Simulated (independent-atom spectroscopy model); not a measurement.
CuWO₃F₂: ion backscattering

Material: CuWO₃F₂, density 5.863 g/cm³ (from a DFT-relaxed cell). Simulated ion backscattering from a thin film (Rutherford cross sections with L'Ecuyer screening, mean atomic weights, no energy loss or resonances); ideal resolution, and atoms about as light as the ion give no peak.

Conditions: 2 MeV ⁴He ions, scattering angle 165°.

```
energy (keV)  assignment  relative intensity  kinematic factor  cross section (b/sr)
         732           O                 3.1            0.3659                0.0757
         862           F                 2.8            0.4312                0.0994
        1561          Cu                15.4            0.7804                  1.11
        1836           W               100.0            0.9179                  7.22
```

Question: How do the shares of the listed intensity compare with the atomic fractions?

Answer: W: 82.4 % of the intensity, 14.3 % of the atoms; Cu: 12.7 % of the intensity, 14.3 % of the atoms; O: 2.6 % of the intensity, 42.9 % of the atoms; F: 2.3 % of the intensity, 28.6 % of the atoms. The Rutherford cross section grows roughly as Z².
